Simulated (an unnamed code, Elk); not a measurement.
# How settings move the results for CuPd

```
Cu Pd
1.0
     2.98800    0.00000    0.00000
     0.00000    2.98800    0.00000
     0.00000    0.00000    2.98800
Cu Pd
1 1
Direct
  0.00000 0.00000 0.00000
  0.50000 0.50000 0.50000
```

Atom numbers follow the list: Cu1, Pd2.

The cell is COD entry 9008813, as deposited and not checked against the literature; nothing was relaxed.

Spin polarisation is left out, and whether a magnetic state lies lower isn't shown here.

Sphere radii of the base run: Cu 2.16, Pd 2.34 bohr.

Method: DFT, PBE, all-electron APW+lo, Dirac cores, scalar-relativistic bands in Elk 11.2.3 with local patches.

The runs use a Γ-centred 10×10×10 k mesh, Fermi–Dirac smearing of 0.0544 eV, R·Kmax = 8 on the mean sphere radius, lmax = 10, no spin polarisation; the unnamed code's LAPW agrees with Elk's plain run of this crystal in finding no gap (where the two part, Elk's levels and gaps are left out). One setting is then changed at a time.

```tsv
basis extension	free energy less the base's (meV/atom)	Cu1 1s below the Fermi level (eV)	charge in the sphere of Cu1 (e)	loops	basis size at Γ
as above (base)	0.0	8846.10	27.717	21	187
nxlo = 1	-2.2	8846.11	27.717	21	201
conduction local orbitals added	?	8846.10	27.717	21	310
nxoapwlo = 1 (LAPW in place of APW)	37.3	8846.07	27.716	20	187
nxlo = 2 with conduction local orbitals	?	8846.10	27.717	21	342
```

Q: Fill in "free energy less the base's (meV/atom)" for the row "nxlo = 2 with conduction local orbitals".

A: -3.2.

Q: Fill in "free energy less the base's (meV/atom)" for the row "conduction local orbitals added".

A: -1.2.

Wall time with 2 atoms in the input: unnamed code, 60 s, on one thread of Arm Neoverse N1 or Arm Neoverse V1 (where recorded). Some hosts were shared with other jobs. The unnamed code was a development build.
